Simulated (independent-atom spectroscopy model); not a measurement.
Angle-resolved photoemission from 3.9 nm Cr on Al₂O₃

Calculated: angle-resolved photoelectron peak ratio of a uniform film on a substrate, with effective attenuation lengths from TPP-2M inelastic mean free paths (nominal band gaps) corrected for elastic scattering by the single-scattering albedo, Dirac-Hartree-Slater cross sections, magic-angle geometry in the dipole approximation. Angles are from the surface normal. Film Cr (6.9 g/cm³) on Al₂O₃ (3.95 g/cm³), photon energy 5414.7 eV, peaks Cr 2s (film) and Al 1s (substrate).

Attenuation lengths: 5.50 nm for the film peak in the film, 4.59 nm for the substrate peak in the film and 6.94 nm in the substrate.

The ratio is R = R∞·[1 − exp(−d/(L_f cos θ))]/exp(−d/(L_s cos θ)), with L_f and L_s the first two lengths and R∞ = 0.7432 the ratio of the bulk signals, which holds the third.

```
emission angle (°)  film/substrate ratio
                 0                 0.882
                10                 0.903
                20                 0.972
                30                  1.11
                40                  1.36
                45                  1.56
                50                  1.86
                55                  2.32
```
